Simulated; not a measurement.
Here is the system:

Si$_{2}$N$_{2}$O:
Space group Cmc2₁ (No. 36); a = 8.921 Å, b = 5.517 Å, c = 4.865 Å, α = 90.00°, β = 90.00°, γ = 90.00°

| atom | site | symmetry | x | y | z |
|---|---|---|---|---|---|
| Si | 8b | 1 | 0.1766 | 0.1509 | 0.2289 |
| N | 8b | 1 | 0.2818 | 0.3760 | 0.3838 |
| O | 4a | m.. | 0.0000 | 0.2121 | 0.2818 |
(The calculation used a cell of 10 atoms; values per cell refer to that cell.)

This is the PBEsol-relaxed structure.

All from plane-wave PAW PBEsol, unless another level is named. Give the hole effective mass.

1.7, 2.6, 3.4 mₑ (principal values).

And the valence-band maximum?

at Γ.

What about the weight of the valence-edge state by species (Voronoi cells)?

N 78 %, O 16 %, Si 6 %.

Space group Cmc2_1. The workflow started from a Materials Project entry (that database holds measured and hypothetical structures alike); the Crystallography Open Database files this formula in space group No. 36, but the cells were not matched. Whether it is the stable phase at ambient conditions was not checked. The cell was relaxed with PBEsol under the symmetry of its start; whether a distortion lowers the energy is not shown.

Potentials: the later of the program's two PAW sets.

Edges and masses are those of Kohn–Sham bands, whose gap is no quasiparticle gap.
